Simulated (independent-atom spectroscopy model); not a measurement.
**GdCu₅: calculated X-ray and electron spectroscopy data**

Density 8.785 g/cm³ (from a cell in the Crystallography Open Database); formula mass 475 g/mol; mass fractions Gd 33.1 %, Cu 66.9 %.

**Electron-excited X-ray lines.** Simulated for a thin foil from relativistic binary-encounter-Bethe cross sections with tabulated yields, Coster-Kronig feeding and branching; no absorption or detector response. Only a fixed set of main lines is modelled (Kα, Kβ; from Sc Lℓ, Lη, Lα, Lβ1-4,6,15, Lγ1-3; from Gd Mα and Mβ, which are rough), and Siegbahn partners within 80 eV are merged at their weighted mean. Lines under 0.5 % are left out.

Conditions: 120 keV beam, spectrum up to 20 keV.

Peaks as energy (keV) (assignment, relative intensity): 0.811 (Cu Lℓ, 6.2), 0.831 (Cu Lη, 1.5), 0.930 (Cu Lα1,2, 100.0), 0.949 (Cu Lβ1, 25.7), 1.023 (Cu Lβ3,4, 5.0), 1.185 (Gd Mα1,2, 10.9), 1.217 (Gd Mβ, 4.4), 5.362 (Gd Lℓ, 0.72), 6.054 (Gd Lα1,2, 17.5), 6.687 (Gd Lβ4, 1.5), 6.713 (Gd Lβ1, 7.8), 6.832 (Gd Lβ3, 2.1), 7.102 (Gd Lβ2,15, 3.0), 7.790 (Gd Lγ1, 1.4), 8.041 (Cu Kα1,2, 86.6), 8.098 (Gd Lγ2,3, 0.88), 8.905 (Cu Kβ1,3, 11.6).

**X-ray optical constants.** With n = 1 − δ + iβ, δ and β are computed by summing Henke factors over the formula unit; they are rough near edges. The attenuation length counts photoabsorption alone, and no critical angle is given where β exceeds 0.3 δ.

```
hν (eV)          δ          β  attenuation length (μm)  critical angle (°)
   51.2  8.152e-02  1.042e-01                   0.0185                   –
  91.84  3.442e-02  4.648e-02                   0.0231                   –
    277  1.135e-02  5.763e-03                   0.0618                   –
  524.9  3.544e-03  1.048e-03                    0.179                4.82
    577  2.934e-03  8.022e-04                    0.213                4.39
    619  2.537e-03  6.510e-04                    0.245                4.08
 2984.3  1.762e-04  2.793e-05                     1.18                1.08
   3460  1.309e-04  1.649e-05                     1.73               0.927
 4510.8  7.624e-05  6.371e-06                     3.43               0.707
 8047.8  2.250e-05  1.931e-06                     6.35               0.384
12398.4  1.041e-05  9.607e-07                     8.28               0.261
```

The total electron density is 2.33 per Å³.

**Photoelectron survey.** Simulated survey. Each area is atoms × Dirac-Hartree-Slater cross section × dipole angular factor (unpolarised light) × TPP-2M mean free path, with flat transmission and tabulated elemental binding energies, so there are no chemical shifts. The TPP-2M gap parameter is set to 0, which shortens the paths if the solid is an insulator. At this photon energy non-dipole terms are ignored and TPP-2M is extrapolated. Listed are full shells bound by more than 14 eV, with kinetic energy above 150 eV and area above 1 % of the strongest (a doublet is listed only if both partners pass the cuts on binding and kinetic energy, and then whole if its stronger partner passes 1 %); Auger lines and the 2s levels of N, O and F are left out, and shallow levels are bands in real solids.

Conditions: photon energy 9251.7 eV, 45° between source and analyser.

```csv
binding energy (eV),assignment,relative intensity
20.0,Gd 5p,2.7
36.0,Gd 5s,1.3
75.1,Cu 3p3/2,6.4
77.3,Cu 3p1/2,3.5
122.5,Cu 3s,12.2
142.6,Gd 4d,8.6
271.0,Gd 4p3/2,11.4
286.0,Gd 4p1/2,6.9
378.6,Gd 4s,7.0
932.7,Cu 2p3/2,45.6
952.3,Cu 2p1/2,24.9
1096.7,Cu 2s,77.1
1189.6,Gd 3d5/2,22.8
1221.9,Gd 3d3/2,16.7
1544.0,Gd 3p3/2,46.4
1688.0,Gd 3p1/2,27.3
1881.0,Gd 3s,24.5
7243.0,Gd 2p3/2,100.0
7930.0,Gd 2p1/2,44.0
8376.0,Gd 2s,18.5
8979.0,Cu 1s,82.9
```
